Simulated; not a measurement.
The start is a relaxed cell of ZnO in a hypothetical 4H stacking (not the wurtzite ground state), shaken by Gaussian noise of σ = 0.08 Å a coordinate. The cell and all atomic positions are relaxed at zero pressure with PBE (plane waves to 420 eV, PAW, scalar-relativistic). The first steps use a coarse 8×8×3 k-mesh.

Input geometry:
```yaml
crystal:
  lattice:
    - [3.27175, 0.00000, 0.00000]
    - [-1.63587, 2.83342, 0.00000]
    - [0.00000, 0.00000, 10.62953]
  atoms:
    - { symbol: Zn, position: [0.00199, 0.01954, 0.00668] }
    - { symbol: Zn, position: [0.99093, 0.97741, 0.50318] }
    - { symbol: Zn, position: [0.61130, 0.31497, 0.73537] }
    - { symbol: Zn, position: [0.37605, 0.66972, 0.26494] }
    - { symbol: O, position: [0.99991, 0.01260, 0.81740] }
    - { symbol: O, position: [0.03607, 0.00579, 0.31668] }
    - { symbol: O, position: [0.65719, 0.33118, 0.56392] }
    - { symbol: O, position: [0.34561, 0.69011, 0.07008] }
```

Task: How much energy is released per atom?

Result: 0.06 eV/atom.

Task: How do the shortest distances between atoms change?

Result: The closest pairs of elements (up to four, under 3.6 Å), start → end: O–Zn 1.83 → 2.00 Å; Zn–Zn 3.03 → 3.26 Å; O–O 3.16 → 3.26 Å.

The end point of the relaxation:

Space group P6₃mc (No. 186); a = b = 3.272 Å, c = 10.629 Å, α = β = 90.00°, γ = 120.00°

| atom | site | symmetry | x | y | z |
|---|---|---|---|---|---|
| Zn | 2a | 3m. | 0.0000 | 0.0000 | 0.0041 |
| Zn | 2b | 3m. | 0.3333 | 0.6667 | 0.2539 |
| O | 2a | 3m. | 0.0000 | 0.0000 | 0.3155 |
| O | 2b | 3m. | 0.3333 | 0.6667 | 0.0657 |

Final values are on a 12×12×3 k-mesh of the relaxed cell. No spin polarisation in the result.

The first start was generated by placing the elements on the sites of a structure type. Wurtzite, the usual form of ZnO, has the same space group, P6₃mc (No. 186), but another stacking (2H) and half as many atoms in its cell.
